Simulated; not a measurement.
Values for one crystal, relaxed and computed with DFT-PBEsol with PAW potentials; other levels are named.

| Quantity | Value |
|---|---|
| Volume per atom | 16.59 Å³ |
| Electronic character | metallic (no gap) |
| Elastic constants (relaxed ions, GPa) | C11 = 95.9, C12 = 75.2, C13 = 68.3, C14 = -11.7, C33 = 106, C44 = 1.7 |
| Pressure derivative B′ | 4.3 |
| Highest zone-centre frequency | 191 cm⁻¹ |
| Formation energy from the elements (no fitted shifts) | 0.42 eV/atom |
| Gap with spin–orbit coupling | none (metallic) |

Which of these materials gives this?
A) TiSi2, Fddd (Ti on 8b, Si on 16f)
B) SiRh, Pnma (Si on 4c, Rh on 4c)
C) SiGe, R-3m (Ge on 3a, Si on 3b)
D) CoSi2, fluorite or antifluorite type

C, SiGe, R-3m (Ge on 3a, Si on 3b)

The start of the workflow was typed in or built on a structure type; neither database checked (COD, Materials Project) lists it. Its standing as an ambient phase is unchecked. The PBEsol relaxation kept the symmetry of its start. At this level the phase is mechanically unstable. Its formation energy is positive at this level, so the cell may be metastable or incomplete. As this level gives no gap, shear constants depend on the k-mesh and smearing (Fermi–Dirac, 0.1 eV here). As this level gives no gap, phonon frequencies hold no LO–TO term and depend on the k-mesh and smearing (Fermi–Dirac, 0.1 eV here). On the denser mesh and wider smearing of the elastic run this cell carries a stress of 0.3 GPa. The references are the lowest solids computed at this level, not always the standard phases. Scalar-relativistic: spin–orbit coupling is off unless named, which matters more the heavier the elements.

Potentials: the earlier of the program's two PAW sets. The files were generated under PBE; for other functionals the program regenerates the frozen cores, and for LDA and PBEsol the local potential too.
